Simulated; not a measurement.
The elements of this relaxed trial crystal are hidden behind letters.

```
lattice vectors (Å)
   3.5497    0.0000    0.0000
   0.0000    3.5497    0.0000
   0.0000    0.0000    5.7551
fractional positions
X 0.0000 0.0000 0.0000
Z 0.5000 0.5000 0.7544
Z 0.0000 0.0000 0.5000
Z 0.5000 0.5000 0.2456
```

Theory: DFT PBE, scalar-relativistic, plane waves, PAW. The final run on the 4-atom cell used 420 eV, a Γ-centred 14×14×8 mesh, 0.10 eV smearing and no spin polarisation.

```
Space group                                : P4/mmm (No. 123)
Conventional cell                          : a = 3.550 Å, c = 5.755 Å
Volume per atom                            : 18.13 Å³
Density                                    : 14.09 g/cm³
Formation energy                           : −0.36 eV/atom
Gap on the 14×14×8 mesh of the 4-atom cell : 0 eV (a metal)
```

Energies are uncorrected and count from the elements' standard states at the same level.

Q: X is an s-block element of period 3 and Z is a d-block element of period 6. Which elements are they?

A: X = Mg, Z = Au, so the formula is MgAu3. Density times volume gives a mean mass of 14.09 × 18.13/1.6605 = 153.8 u per atom, and this set has 153.8 u. Mg has 10 Au at 2.88 Å and 4 Mg at 3.55 Å; Au on a site of symmetry 4mm has 6 Au at 2.83–2.93 Å, 4 Mg at 2.88 Å and 4 Au at 3.55 Å; Au on a site of symmetry 4/mmm has 2 Mg at 2.88 Å, 8 Au at 2.91 Å and 4 Au at 3.55 Å. 

Spin–orbit coupling, which can matter for Au, is left out. A later test with randomly moved atoms ended 8 meV/atom lower on a coarse mesh, in Pmmm at a loose tolerance, which is no clear verdict on its stability.

Wall times with 4 atoms in the input, where recorded: PBE single point, 3.1 s; PBE cell relaxation, 38 s. They ran on one thread of Intel Xeon Platinum 8375C (Ice Lake). Launch command: `dft run input.yaml --threads 1 --pin off --max-ram 3072MiB --backend cpu --events-out ev --progress --plain --runs-dir out`. The times give a sense of scale, and aren't a controlled comparison. The hosts were shared, and the program was a development build.
